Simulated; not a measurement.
WSe2 (space group P6_3/mmc)

```yaml
crystal:
  lattice:
    - [3.29973, 0.00000, 0.00000]
    - [-1.64987, 2.85765, 0.00000]
    - [0.00000, 0.00000, 13.15047]
  atoms:
    - { symbol: W, position: [0.66667, 0.33333, 0.75000] }
    - { symbol: W, position: [0.33333, 0.66667, 0.25000] }
    - { symbol: Se, position: [0.33333, 0.66667, 0.87664] }
    - { symbol: Se, position: [0.66667, 0.33333, 0.12336] }
    - { symbol: Se, position: [0.66667, 0.33333, 0.37664] }
    - { symbol: Se, position: [0.33333, 0.66667, 0.62336] }
```

The volume is varied about the relaxed value V₀ at fixed cell shape. The atoms relax within the cell's symmetry.

All values below come from r2SCAN+rVV10 (plane waves to 500 eV, PAW, scalar-relativistic). k mesh 9×9×2 (Γ-centred), Fermi-Dirac smearing 0.05 eV. The energy includes the smearing's −TS. Compression counts positive. With the shape held, the modulus is that of even scaling; a crystal free to change shape is softer. Spin-orbit coupling is left out, though W is heavy. The relaxation of WSe2 began in P-3m1 and ended in this group. WSe2 is run without spin polarisation. WSe2 was relaxed with its symmetry unable to fall. ΔE is measured from the relaxed starting cell.

```
V (Å³/atom)  ΔE (meV/atom)
-----------  -------------
18.600                50.8
19.117                27.1
19.634                11.5
20.150                 2.7
20.667                 0.0
21.184                 2.5
21.700            withheld
22.217                20.7
22.734                35.4
```

Problem. Fit a third-order Birch-Murnaghan form (E₀, V₀, B₀, B₀′ free) to the given rows and predict ΔE at V = 21.700.

Solution. Least squares on the 8 given rows: ΔE = E₀ + (9V₀B₀/16)·y²·[2 + (B₀′ − 4)y], y = (V₀/V)^(2/3) − 1, with V₀ = 20.666 Å³/atom, B₀ = 65.15 GPa (160.2 GPa = 1 eV/Å³; the term in eV is multiplied by 1000), B₀′ = 4.43, E₀ = -0.03 meV/atom; root-mean-square residual 0.03 meV/atom. At 21.700 the fit gives 9.6 meV/atom; the calculation gives 9.6 meV/atom, the same to the digits shown. For the pressure the fit gives -2.9 GPa against the computed -2.8 GPa.

(Under strain, the slope of the energy per volume gives the stress and its curvature an elastic modulus.)
